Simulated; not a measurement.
ZnTe (wurtzite, P6_3mc) at seven volumes, plane-wave PAW HSE06, shape and atoms relaxed at each. One row is withheld.

| V (Å³/atom) | P (GPa) | gap on the k-mesh (eV) |
|---|---|---|
| 26.431 | 5.50 | 2.58 |
| 27.302 | 3.36 | 2.51 |
| 28.173 | 1.54 | 2.35 |
| 29.045 | 0.00 | 2.18 |
| 29.916 | ? | ? |
| 30.787 | -2.42 | 1.88 |
| 31.659 | -3.36 | 1.75 |

### Question
Fit the shown pressures and predict the withheld one.

### Answer
P = (3/2)B₀(x^(7/2) − x^(5/2))[1 + (3/4)(B′ − 4)(x − 1)] with x = (V₀/V)^(2/3). Least squares on the six rows gives V₀ = 29.045 Å³/atom, B₀ = 47.2 GPa, B′ = 4.46. At V = 29.916, x = 0.9805 and P = -1.31 GPa. The run itself gave -1.31 GPa.

### Question
Do the same for the gap.

### Answer
A parabola in y = ln(V/V₀) gives E_g = 2.20 + (-4.8)y + (-6)y² eV; at y = 0.0295 that is 2.05 eV. The run gave 2.03 eV. The gap rises much less between the two smallest volumes than in the next step, a sign that another band edge takes over there. The parabola smooths over this kink, so its slope and curvature are not those of a single pair of band edges.

A made-up cell: these elements were put on the sites of a structure type; the Crystallography Open Database files this formula in space group No. 186, but the cells were not matched. It is not the phase usual at ambient conditions (space group No. 216). The HSE06 relaxation kept the symmetry of its start; whether a distortion lowers the energy is not shown. Spin–orbit coupling is left out wherever it is not named.

Potentials: the later of the program's two PAW sets.
